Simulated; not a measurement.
YSiNO2 in space group P4/mmm (No. 123; Y on 1b, Si on 1c, N on 1d, O on 2f), a = b = 3.5748 Å, c = 3.6848 Å, α = β = γ = 90.00°.

Relaxed with PBEsol. PBEsol (plane waves, PAW) gives a gap of 1.51 eV.

**Question.** What gap does HSE06 give on the same cell (PAW)?

**Answer.** 2.89 eV, 1.39 eV more. The hybrid was solved on a coarser mesh and at special points; its gap is the smallest among all of these.

```json
[
 {"k": "Γ", "v1 PBEsol": "-0.56", "c1 PBEsol": "1.51", "v1 HSE06": "-0.54", "c1 HSE06": "2.89"},
 {"k": "Z", "v1 PBEsol": "-1.79", "c1 PBEsol": "4.04", "v1 HSE06": "(withheld)", "c1 HSE06": "(withheld)"},
 {"k": "M", "v1 PBEsol": "-1.88", "c1 PBEsol": "4.66", "v1 HSE06": "(withheld)", "c1 HSE06": "(withheld)"},
 {"k": "A", "v1 PBEsol": "0.00", "c1 PBEsol": "3.34", "v1 HSE06": "(withheld)", "c1 HSE06": "(withheld)"},
 {"k": "R", "v1 PBEsol": "-0.68", "c1 PBEsol": "4.41", "v1 HSE06": "(withheld)", "c1 HSE06": "(withheld)"},
 {"k": "X", "v1 PBEsol": "-1.87", "c1 PBEsol": "4.00", "v1 HSE06": "-1.93", "c1 HSE06": "5.56"}
]
```

**Question.** Top valence (v1) and lowest conduction level (c1) in eV from each method's valence maximum (which need not be a listed point): supply the withheld HSE06 values.

**Answer.** 
- Z, v1 HSE06: -1.86
- Z, c1 HSE06: 5.50
- A, v1 HSE06: 0.00
- A, c1 HSE06: 4.84
- M, v1 HSE06: -1.97
- M, c1 HSE06: 6.19
- R, v1 HSE06: -0.72
- R, c1 HSE06: 5.99

Cost on shared cores: the PBEsol run (SCF on a 8×8×8 mesh, then bands and DOS) around 30 core-seconds (rough), the HSE06 run (SCF on 5×5×5, then a few points) about 2.5 core-minutes (a rough figure); the tasks are unlike.

The start of the workflow was typed in or built on a structure type; neither database checked (COD, Materials Project) lists it. COD files the formula under space group No. 15, 63, so this cell is another polymorph or a model. Its standing as an ambient phase is unchecked. Symmetry was held in the PBEsol relaxation. At this level the phase is dynamically unstable (imaginary phonons). No spin polarisation was allowed. Spin–orbit coupling is left out wherever it is not named.

Potentials: the earlier of the program's two PAW sets. The files were generated under PBE; for other functionals the program regenerates the frozen cores, and for LDA and PBEsol the local potential too.
